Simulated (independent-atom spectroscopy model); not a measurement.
Simulated for a thin specimen: atoms × partial cross section (first Born approximation, Dirac-Hartree-Slater continuum), single scattering, no white lines or giant resonances. Listed are K, p, d and f edges from 35 to 3200 eV; where a pair is split by more than 0.35 of the window only the lower edge is given, and overlap of windows is ignored. Conditions: 300 keV beam, collection semi-angle 20 mrad, window 50 eV.

Q: Which composition gives this spectrum?

```
edge (eV)  relative intensity
       99               100.0
      202                11.0
      361                 1.9
     1839               0.097
     2371               0.056
```

In this model the signal per atom, relative to the largest, is 1.00 for the peak at 99, 0.220 for the peak at 202.

A. Nb₂Si
B. Nb₃Si₂
C. Nb₅Si₃
D. NbSi₂

A: D. Assignments: 99 Si L2,3, 202 Nb M4,5, 361 Nb M2,3, 1839 Si K, 2371 Nb L3. Intensity over signal per atom gives Si 100.0/1.00 ≈ 100, Nb 11.0/0.220 ≈ 50, in the ratio 2 : 1.
